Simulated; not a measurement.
**Gd₆N: a first pass over candidate cells**

Level of theory: DFT PBE, scalar-relativistic, plane waves, PAW. The screen uses 420 eV, coarse Γ-centred meshes (up to 0.6 Å⁻¹ on the start cell), Gaussian smearing of 0.2 eV, tolerances of 0.08 eV/Å and 0.8 GPa and 16 steps at most, with the symmetry of each start kept. Magnetic atoms start with parallel moments. Energies are free energies per atom, good to about 0.1 eV/atom between metallic cells, end volumes are rough, and groups of ends are read at 0.1 Å.

The candidates are structure types from databases with the species swapped, cells proposed by chemical analogy and random cells on Wyckoff sites, with guessed sizes.

| # | made from | sites | V start (Å³/atom) |
| --- | --- | --- | --- |
| 1 | random sites (P6/mmm) | Gd 6l; N 1a | 28.6 |
| 2 | random sites (P6/mmm) | Gd 3g, 1b, 2c; N 1a | 30.1 |
| 3 | random sites (Fm-3m) | Gd 24e; N 4a | 25.8 |
| 4 | LiC6 cell (P6/mmm) | Gd 6k; N 1a | 20.3 |
| 5 | proposed by analogy (P-31m) | Gd 6k; N 1a | 25.1 |
| 6 | random sites (Pm-3) | Gd 6g; N 1b | 27.5 |
| 7 | random sites (P4/mmm) | Gd 4o, 1a, 1b; N 1d | 30.4 |
| 8 | random sites (P6/mmm) | Gd 4h, 2c; N 1a | 27.2 |
| 9 | RuF6 cell (Im-3m) | Gd 12e; N 2a | 33.4 |
| 10 | Zn6Mo cell (Fm-3m) | Gd 24d; N 4a | 26.2 |
| 11 | random sites (P4/mmm) | Gd 4i, 1c, 1b; N 1a | 28.0 |
| 12 | proposed by analogy (P-3m1) | Gd 2d, 2d, 2c; N 1a | 25.2 |
| 13 | CeB6 cell (Pm-3m) | Gd 6e; N 1b | 22.9 |
| 14 | proposed by analogy (P-3m1) | Gd 2d, 2d, 2d; N 1a | 25.2 |
| 15 | MoCl6 cell (P-31m) | Gd 6k; N 1b | 24.6 |
| 16 | random sites (Pm-3) | Gd 6f; N 1a | 30.5 |
| 17 | YB6 cell (Pm-3m) | Gd 6f; N 1a | 24.9 |
| 18 | proposed by analogy (R-3) | Gd 18f; N 3a | 25.1 |
| 19 | random sites (F-43m) | Gd 24g; N 4b | 28.8 |
| 20 | random sites (Im-3m) | Gd 12d; N 2a | 25.6 |
| 21 | random sites (Fm-3m) | Gd 24d; N 4b | 30.1 |

Question: Rank the ends, and say which starts fall together.

Answer: The lowest end has space group P-3m1 (No. 164) and 28.3 Å³/atom; only candidate 14 reaches it. The lowest start before relaxing, candidate 14, is that one. 3 other ends lie within 0.1 eV/atom of it, so the top isn't resolved yet.

```
 #  E start (eV/atom)  E end (eV/atom)  end group  V end (Å³/atom)       finished  same end as
14               0.07             0.00      P-3m1             28.3            yes            -
15               0.26             0.01      P-31m             29.3            yes            -
 5               0.12             0.01      P-31m             29.0            yes           15
18               0.12             0.01        R-3             28.8            yes            -
12               0.10             0.02      P-3m1             28.3            yes            -
 9               0.59             0.48      Im-3m             31.2            yes            -
 3               1.97             0.55      Fm-3m             34.3            yes            -
11               1.55             1.03     P4/mmm             29.3            yes            -
 2               2.11             1.06     P6/mmm             32.4  stopped early            -
 7               4.07             1.07     P4/mmm             41.6            yes            -
 6               1.12             1.09       Pm-3             29.2            yes            -
16               1.20             1.09       Pm-3             29.1            yes            6
21               1.11             1.10      Fm-3m             29.2            yes            -
10               1.13             1.10      Fm-3m             29.4            yes           21
19               1.45             1.10      Fm-3m             28.7            yes           21
 1               3.36             1.12     P6/mmm             26.7            yes            -
 8               2.04             1.64     P6/mmm             31.1            yes            -
 4               9.26             1.95     P6/mmm             22.3  stopped early            -
17               5.60             2.54      Pm-3m             66.2  stopped early            -
20               3.25             2.63      Im-3m             50.5            yes            -
13               6.01             2.64      Pm-3m             58.6  stopped early            -
```

Energies count from the lowest end; groups are read at 0.1 Å. Cells stopped early, at the step cap or the time limit, are upper bounds. Ends are matched loosely, so a merged end can be a slightly distorted copy, and ends listed apart can be strained forms of one structure.

The 4f shell of Gd is treated without a Hubbard U, which places its levels poorly. Other magnetic orders may lie lower. The runs shown took about 74 CPU minutes on Intel(R) Xeon(R) Platinum 8259CL CPU @ 2.50GHz (Skylake/Cascade Lake), a shared host. Some types were kept out of the candidates beforehand, so the set may lack a known form.
